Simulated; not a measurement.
ZnSiP2 (chalcopyrite)

```
CELL_PARAMETERS angstrom
     -2.68876     2.68876     5.23303
      2.68876    -2.68876     5.23303
      2.68876     2.68876    -5.23303
ATOMIC_POSITIONS crystal
  Zn 0.75000 0.25000 0.50000
  Zn 0.00000 0.00000 0.00000
  Si 0.25000 0.75000 0.50000
  Si 0.50000 0.50000 0.00000
  P  0.14181 0.12500 0.51681
  P  0.60819 0.62500 0.48319
  P  0.37500 0.85819 0.98319
  P  0.87500 0.39181 0.01681
```

The slice is a (001) plane (indices of the conventional cell) through the point (0.608, 0.625, 0.483) (fractional), spanned by u = [101] and v = [011] in vectors of this cell: u (5.38 Å) and v (5.38 Å, at 90° to u). It covers one period; positions are fractions (u, v).

Method: r2SCAN (plane waves to 500 eV, PAW, scalar-relativistic). k mesh 9×9×9. Near the nuclei the fields are pseudised (PAW); where an atom keeps semicore shells as valence, they peak there. Relaxed ZnSiP2 has the space group of a phase filed in the COD or a table of measured cells, and wasn't matched to it further. ZnSiP2 was relaxed with its symmetry unable to fall.

Three fields on this plane, each scaled to ten steps between its own extremes (0 low, 9 high; the total valence density on a logarithmic scale, the potential cut 8 eV below its top; x marks points blanked near nuclei; v = 0 in the bottom row):

Map A
```
|xxxxx9865321000001235689xxxx|
|xxxxx9765321100011245689xxxx|
|xxxx987654321111123456789xxx|
|xxx99876543322222334567899xx|
|9998876554443334444556778999|
|8877766555555555555566677788|
|6666655555566666666666666666|
|5555555556677788887776665555|
|3333444556788999999877655444|
|2222334567899xxxxx9987654332|
|111223456789xxxxxxx987654321|
|00012245689xxxxxxxxx97654211|
|00001235689xxxxxxxxx98653210|
|00001235689xxxxxxxxx98653210|
|00001235689xxxxxxxxx98653210|
|00012245689xxxxxxxxx97654211|
|111223456789xxxxxxx987654321|
|2222334567899xxxxx9987654332|
|3333444556788999999877655444|
|5555555556677788887776665555|
|6666655555566666666666666666|
|8877766555555555555566677788|
|9998876554443334444556778999|
|xxx99876543322222334567899xx|
|xxxx987654321111123456789xxx|
|xxxxx9765321100011245689xxxx|
|xxxxx9865321000001235689xxxx|
|xxxxx9865321000001235689xxxx|
```

Map B
```
|xxxxx0478999999999988630xxxx|
|xxxxx0578999999999888640xxxx|
|xxxx036788999999998876520xxx|
|xxx02567888999999887765410xx|
|0003567777889999887766554200|
|4456677777788888877665555544|
|7777777667777777766655556667|
|8888877777766544445555566778|
|9999887777652000002455667788|
|9999988876510xxxxx0145677889|
|999999887620xxxxxxx025678899|
|99999998750xxxxxxxxx04788899|
|99999998740xxxxxxxxx04688999|
|99999998740xxxxxxxxx03688999|
|99999998740xxxxxxxxx04688999|
|99999998750xxxxxxxxx04788899|
|999999887620xxxxxxx025678899|
|9999988876510xxxxx0145677889|
|9999887777652000002455667788|
|8888877777766544445555566778|
|7777777667777777766655556667|
|4456677777788888877665555544|
|0003567777889999887766554200|
|xxx02567888999999887765410xx|
|xxxx036788999999998876520xxx|
|xxxxx0578999999999888640xxxx|
|xxxxx0478999999999988630xxxx|
|xxxxx0478999999999988630xxxx|
```

Map C
```
|xxxxx0000001111222223359xxxx|
|xxxxx0000001111222222346xxxx|
|xxxx200000011112223322346xxx|
|xxx21000000111122233222234xx|
|4332100000011112222222111233|
|2221100000011112222221111122|
|2111100000011112222111111222|
|2111100000011222221111122222|
|2111100000012334332111222222|
|2111100000013xxxxx4322223322|
|211110000002xxxxxxx643223322|
|21111000000xxxxxxxxx64322222|
|21110000000xxxxxxxxx85322222|
|21110000000xxxxxxxxx95322222|
|21110000000xxxxxxxxx85322222|
|21111000000xxxxxxxxx64322222|
|211110000002xxxxxxx643223322|
|2111100000013xxxxx4322223322|
|2111100000012334332111222222|
|2111100000011222221111122222|
|2111100000011112222111111222|
|2221100000011112222221111122|
|4332100000011112222222111233|
|xxx21000000111122233222234xx|
|xxxx200000011112223322346xxx|
|xxxxx0000001111222222346xxxx|
|xxxxx0000001111222223359xxxx|
|xxxxx0000001111222223369xxxx|
```

Problem. Assign the maps to these fields: density of the lowest conduction band (whole band as if filled, smooth part); valence electron density; electrostatic potential energy of an electron, from the cell's mean.

Solution. A is the valence electron density; B is the electrostatic potential energy of an electron, from the cell's mean; C is the density of the lowest conduction band (whole band as if filled, smooth part).
